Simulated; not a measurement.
**Two-dimensional ScN₄Si₂, first-principles data**

ScN$_{4}$Si$_{2}$:
```yaml
crystal:
  lattice:
    - [2.98681, 0.00000, 0.00000]
    - [-1.49341, 2.58666, 0.00000]
    - [0.00000, 0.00000, 40.00000]
  atoms:
    - { symbol: N, position: [0.33333, 0.66667, 0.41171] }
    - { symbol: Si, position: [0.66667, 0.33333, 0.42409] }
    - { symbol: N, position: [0.66667, 0.33333, 0.46801] }
    - { symbol: Sc, position: [0.00000, 0.00000, 0.50000] }
    - { symbol: N, position: [0.33333, 0.66667, 0.53199] }
    - { symbol: Si, position: [0.33333, 0.66667, 0.57591] }
    - { symbol: N, position: [0.66667, 0.33333, 0.58829] }
```
The layer is periodic in x and y and isolated along z.

Method: PBE (plane waves, PAW). Lattice and atoms are relaxed at this level; other levels are named.

**Structure**

| Quantity | Result |
|---|---|
| In-plane lattice | a = 2.987 Å |
| Distance between the outermost nuclei | 7.06 Å |

**Electronic structure**

| Item | Value |
|---|---|
| Electronic character | metallic |
| Work function | 6.94 eV |

**Phonons**

| Quantity | Value |
|---|---|
| Highest zone-centre frequency | 891 cm⁻¹ |
| Dynamical stability at Γ | no clearly imaginary mode |

Space group P-3m1 (MA2Z4 (octahedral core, outer Z over the far inner Z)-type). The layer was typed in or built on a layer type; whether it exists free-standing was not checked. Symmetry was held in the PBE relaxation. The workflow began spin-polarised and lost its moments. The cell computed holds one Sc atom, so no antiferromagnetic order between neighbouring cells was within reach. As this level gives no gap, phonon frequencies hold no LO–TO term and depend on the k-mesh and smearing (Fermi–Dirac, 0.1 eV here).

Potentials: the earlier of the program's two PAW sets.
